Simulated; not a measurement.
Here is the system:

Sb:
```xyz
2
Lattice="0.0000 3.4371 3.4371 3.4371 0.0000 3.4371 3.4371 3.4371 0.0000" Properties=species:S:1:pos:R:3 pbc="T T T"
Sb     0.0000     0.0000     0.0000
Sb     1.7185     1.7185     1.7185
```

This is the PBEsol-relaxed structure.

Question: All from plane-wave PAW PBEsol, unless another level is named. Predict the highest zone-centre frequency.

Answer: 129 cm⁻¹.

Question: Predict the bulk modulus (Birch–Murnaghan fit).

Answer: 34.8 GPa.

Space group Fd-3m (diamond). The start of the workflow was typed in or built on a structure type; neither database checked (COD, Materials Project) lists it. It is not the phase usual at ambient conditions (space group No. 166). Symmetry was held in the PBEsol relaxation. At this level the phase is mechanically unstable. As this level gives no gap, phonon frequencies hold no LO–TO term and depend on the k-mesh and smearing (Fermi–Dirac, 0.1 eV here). Scalar-relativistic: spin–orbit coupling is off unless named, which matters more the heavier the elements.

Potentials: the earlier of the program's two PAW sets. The files were generated under PBE; for other functionals the program regenerates the frozen cores, and for LDA and PBEsol the local potential too.
